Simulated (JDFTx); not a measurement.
```json
{
  "surface": "TiRh(001), Rh outermost, slab composition Ti2Rh3",
  "bulk": "TiRh, P4/mmm, lattice of mp-2583 (not re-optimised)",
  "slab": "5 atoms in 5 planes, 1x1, 6.4 Å between the outermost planes",
  "in-plane cell": "2.941 × 2.941 Å, 8.65 Å²",
  "cell_height": "22.8 Å",
  "sampling": "8×8×1 k mesh, Fermi smearing 0.01 Ha, no spin polarisation"
}
```

Whether this polymorph is the ambient one wasn't checked. Neither spin polarisation nor a larger cell was tried.

Profiles through the double layer of this slab, charged, in CANDLE, water, 1 M KCl; PBE, GBRV ultrasoft potentials, plane waves to 20/100 Ha, JDFTx (a modified build). z is the height above the outermost atoms, φ the plane-averaged electrostatic potential energy of an electron (zero in the bulk liquid), ρ_b the bound charge of solvent and ions, s the cavity shape function (0 in the solid, 1 in the liquid).

```csv
z (Å),n (e/Å³),s,φ (eV),ρ_b (10⁻³ e/Å³)
0.99,0.1393,0.00,-2.677,-0.02
1.46,0.0346,0.00,-0.968,-1.02
1.92,0.0096,0.01,-0.192,-4.83
2.39,0.0027,0.10,-0.039,-0.50
2.85,0.0008,0.37,-0.022,0.56
3.32,0.0002,0.66,-0.017,0.19
3.78,0.0001,0.91,-0.014,0.05
4.25,0.0000,1.00,-0.012,0.01
4.72,0.0000,1.00,-0.010,0.00
5.18,0.0000,1.00,-0.009,0.00
5.65,0.0000,1.00,-0.007,0.00
6.11,0.0000,1.00,-0.006,0.00
6.58,0.0000,1.00,-0.005,0.00
7.04,0.0000,1.00,-0.005,0.00
7.51,0.0000,1.00,-0.004,0.00
7.97,0.0000,1.00,-0.003,0.00
```

### Question
Is the electrode positively or negatively charged, and roughly by how much?

### Answer
Positively: σ = 4.1 μC/cm² per face. The liquid's bound charge is of the opposite sign overall, and far from the surface φ decays with the screening length (3.0 Å).
